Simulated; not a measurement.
# Property card for two-dimensional WB

WB:
```xyz
4
Lattice="3.0154 0.0000 0.0000 -1.5077 2.6114 0.0000 0.0000 0.0000 32.0000" Properties=species:S:1:pos:R:3 pbc="T T F"
B      0.0000     1.7409    16.0000
B      1.5077     0.8705    16.0000
W      0.0000     0.0000    17.4491
W      0.0000     0.0000    14.5509
```
Free-standing layer in the xy plane with vacuum along z and no interaction between images.

Method: r²SCAN+D4 in a plane-wave PAW code. Lattice and atoms are relaxed at this level; other levels are named.

**Structure**

```
Property                                     Value
-------------------------------------  -----------
In-plane lattice                       a = 3.015 Å
Distance between the outermost nuclei       2.90 Å
```

**Electronic structure**

```
Item                            Result
----------------------------  --------
Electronic character          metallic
Work function                  4.77 eV
Gap with spin–orbit coupling      none
```

**Charges**

```
Quantity                   Result
-------------  ------------------
Bader charges  B -0.63, W +0.63 e
```

Space group P6/mmm (hexagonal MBene M2B2-type). The layer was typed in or built on a layer type; whether it exists free-standing was not checked. Symmetry was held in the r²SCAN+D4 relaxation; whether a distortion lowers the energy is not shown. No spin polarisation was allowed. Scalar-relativistic: spin–orbit coupling is off unless named, which matters more the heavier the elements.

Potentials: the later of the program's two PAW sets.
